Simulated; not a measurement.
One crystal and one scan (tetragonal (Bain) path) at two levels, PBE (plane waves to 420 eV, PAW, scalar-relativistic) and PBEsol (plane waves to 420 eV, PAW, scalar-relativistic), each from its own relaxed cell and on its own mesh. The cell shown is that of PBE.

hypothetical Al (diamond)

```
Al
1.0
    0.00000     3.02380     3.02380
    3.02380     0.00000     3.02380
    3.02380     3.02380     0.00000
Al
2
Direct
  0.75000   0.75000   0.75000
  0.50000   0.50000   0.50000
```

Tetragonal (Bain) path: ratio = (stretch along [001]) / (stretch normal to [001]), with the cubic cell at 1. The volume and the fractional atomic positions are held.

Energies are extrapolated to zero smearing. Al was placed on the diamond prototype; in this space group it isn't among the measured cells at hand, so it is a hypothetical phase, unless it forms under other conditions; the measured ambient cells at hand have space group No. 225. Al was relaxed with its symmetry unable to fall. Meshes differ from point to point; differences under 0.01 eV/atom mean nothing. Percentages come from the unrounded values. Both scans cover ratio from 0.660 to 1.140.

| quantity | PBE | PBEsol | PBE − PBEsol |
|---|---|---|---|
| Lattice constant a (Å) | 6.048 | 5.995 | +0.053 (+0.9 %) |

PBE gives the higher value for: lattice constant a.

ΔE (eV/atom), each from the cubic cell at ratio 1 of its own level:

```json
[
 {"ratio": "0.660", "PBE": "-0.09", "PBEsol": "-0.11"},
 {"ratio": "0.694", "PBE": "-0.08", "PBEsol": "-0.10"},
 {"ratio": "0.707", "PBE": "-0.08", "PBEsol": "-0.09"},
 {"ratio": "0.729", "PBE": "-0.07", "PBEsol": "-0.08"},
 {"ratio": "0.763", "PBE": "-0.06", "PBEsol": "-0.07"},
 {"ratio": "0.797", "PBE": "-0.05", "PBEsol": "-0.06"},
 {"ratio": "0.831", "PBE": "-0.04", "PBEsol": "-0.04"},
 {"ratio": "0.866", "PBE": "-0.03", "PBEsol": "-0.03"},
 {"ratio": "0.900", "PBE": "-0.02", "PBEsol": "-0.02"},
 {"ratio": "0.934", "PBE": "-0.01", "PBEsol": "-0.01"},
 {"ratio": "0.969", "PBE": "0.00", "PBEsol": "0.00"},
 {"ratio": "1.000", "PBE": "0.00", "PBEsol": "0.00"},
 {"ratio": "1.003", "PBE": "0.00", "PBEsol": "0.00"},
 {"ratio": "1.037", "PBE": "0.00", "PBEsol": "0.00"},
 {"ratio": "1.071", "PBE": "-0.01", "PBEsol": "-0.01"},
 {"ratio": "1.106", "PBE": "-0.02", "PBEsol": "-0.02"},
 {"ratio": "1.140", "PBE": "-0.03", "PBEsol": "-0.03"}
]
```

(Under strain, the slope of the energy per volume gives the stress and its curvature an elastic modulus.)
